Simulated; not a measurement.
TiC (rock salt)

```yaml
crystal:
  lattice:
    - [0.00000, 2.14662, 2.14662]
    - [2.14662, 0.00000, 2.14662]
    - [2.14662, 2.14662, 0.00000]
  atoms:
    - { symbol: Ti, position: [0.00000, 0.00000, 0.00000] }
    - { symbol: C, position: [0.50000, 0.50000, 0.50000] }
```

The slice is a {110} plane (indices of the conventional cell) through the point (0.000, 0.000, 0.000) (fractional), spanned by u = [100] and v = [1 -1 -1] in vectors of this cell: u (3.04 Å) and v (4.29 Å, at 90° to u). It covers one period; positions are fractions (u, v).

These are PBEsol (plane waves to 420 eV, PAW, scalar-relativistic) values and carry that method's errors. k mesh 19×19×19. These are valence fields of a PAW run, semicore shells included where kept as valence: close to a nucleus they are smooth pseudo fields. The relaxation of TiC began in Pnma and ended in this group. TiC is run without spin polarisation. TiC was relaxed with its symmetry unable to fall.

Three fields on this plane, each scaled to ten steps between its own extremes (0 low, 9 high; the total valence density on a logarithmic scale, the potential cut 8 eV below its top; x marks points blanked near nuclei; v = 0 in the bottom row):

Map A
```
|xxxxxxx1001221001xxxxxx|
|xxxxxxx0001221000xxxxxx|
|xxxxxxx0001221000xxxxxx|
|xxxxxx000012210000xxxxx|
|xxxxx00000122100000xxxx|
|xxxx1000011111100001xxx|
|22110001111111111000112|
|33322222221111222222233|
|66666554322112234556666|
|xxxx9876432222346789xxx|
|xxxxx99754222245799xxxx|
|xxxxxx986432234689xxxxx|
|xxxxxxx9753223579xxxxxx|
|xxxxxxx9753223579xxxxxx|
|xxxxxxx9853223589xxxxxx|
|xxxxxxx9853223589xxxxxx|
|xxxxxxx9853223589xxxxxx|
|xxxxxxx9753223579xxxxxx|
|xxxxxxx9753223579xxxxxx|
|xxxxxx986432234689xxxxx|
|xxxxx99754222245799xxxx|
|xxxx9876432222346789xxx|
|66666554322112234556666|
|33322222221111222222233|
|22110001111111111000112|
|xxxx1000011111100001xxx|
|xxxxx00000122100000xxxx|
|xxxxxx000012210000xxxxx|
|xxxxxxx0001221000xxxxxx|
|xxxxxxx0001221000xxxxxx|
|xxxxxxx1001221001xxxxxx|
|xxxxxxx1001221001xxxxxx|
```

Map B
```
|xxxxxxx7432222347xxxxxx|
|xxxxxxx6422222246xxxxxx|
|xxxxxxx5322112235xxxxxx|
|xxxxxx632111111236xxxxx|
|xxxxx74211000011247xxxx|
|xxxx7531100000011357xxx|
|99875421100000011245789|
|88765432100000012345678|
|99876542110000112456789|
|xxxx8653210000123568xxx|
|xxxxx86532100123568xxxx|
|xxxxxx764321123467xxxxx|
|xxxxxxx7532222357xxxxxx|
|xxxxxxx7643223467xxxxxx|
|xxxxxxx8643223468xxxxxx|
|xxxxxxx8643223468xxxxxx|
|xxxxxxx8643223468xxxxxx|
|xxxxxxx7643223467xxxxxx|
|xxxxxxx7532222357xxxxxx|
|xxxxxx764321123467xxxxx|
|xxxxx86532100123568xxxx|
|xxxx8653210000123568xxx|
|99876542110000112456789|
|88765432100000012345678|
|99875421100000011245789|
|xxxx7531100000011357xxx|
|xxxxx74211000011247xxxx|
|xxxxxx632111111236xxxxx|
|xxxxxxx5322112235xxxxxx|
|xxxxxxx6422222246xxxxxx|
|xxxxxxx7432222347xxxxxx|
|xxxxxxx8532222358xxxxxx|
```

Map C
```
|xxxxxxx0046776400xxxxxx|
|xxxxxxx0046776400xxxxxx|
|xxxxxxx0257887520xxxxxx|
|xxxxxx003678876300xxxxx|
|xxxxx00257899875200xxxx|
|xxxx0024689999864200xxx|
|00000246789999876420000|
|00023567899999987653200|
|11245678999999998765421|
|xxxx5688999999998865xxx|
|xxxxx57899999999875xxxx|
|xxxxxx688888888886xxxxx|
|xxxxxxx7888888887xxxxxx|
|xxxxxxx6788778776xxxxxx|
|xxxxxxx5777777775xxxxxx|
|xxxxxxx5677777765xxxxxx|
|xxxxxxx5777777775xxxxxx|
|xxxxxxx6778778876xxxxxx|
|xxxxxxx7888888887xxxxxx|
|xxxxxx688888888886xxxxx|
|xxxxx57899999999875xxxx|
|xxxx5688999999998865xxx|
|11245678999999998765421|
|00023567899999987653200|
|00000246789999876420000|
|xxxx0024689999864200xxx|
|xxxxx00257899875200xxxx|
|xxxxxx003678876300xxxxx|
|xxxxxxx0257887520xxxxxx|
|xxxxxxx0046776400xxxxxx|
|xxxxxxx0046776400xxxxxx|
|xxxxxxx0036776300xxxxxx|
```

Task: Assign the maps to these fields: electron localisation function (ELF); valence electron density; electrostatic potential energy of an electron, from the cell's mean.

Result: A is the electron localisation function (ELF); B is the valence electron density; C is the electrostatic potential energy of an electron, from the cell's mean.
